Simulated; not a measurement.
A generated cell, not matched to a known phase here, of GeS: P6₃mc (No. 186), hP4; a = b = 4.5328 Å, c = 5.4309 Å, α = β = 90.00°, γ = 120.00°; Ge 2b (0.667, 0.333, 0.459); S 2b (0.333, 0.667, 0.415). All values below come from PBEsol (plane waves to 420 eV, PAW, scalar-relativistic). Element references, the lowest calculated here: S (Fddd), Ge (Fd-3m).

Total energies (eV/atom, σ → 0; comparable only within this code, potentials and settings):

| phase | E (eV/atom) |
|---|---|
| GeS (P6₃mc) | -2569.309 |
| S (Fddd) | -884.892 |
| Ge (Fd-3m) | -4253.504 |

Task: What is the formation energy of this P6₃mc form of GeS from the elements?

Result: E_f = -2569.309 − [1 × (-4253.504) + 1 × (-884.892)] / 2 = -0.11 eV/atom (-0.2 eV per formula unit).

A lower structure of this composition may exist.

Static energies, no anion corrections, no zero-point energy. Values are rounded to 0.01 eV/atom. Not shown to be the ambient phase of their composition (a lower form may be missing, and a cell relaxed within its start's symmetry can be a saddle point): GeS (P6₃mc). The compounds carry no spin polarisation.
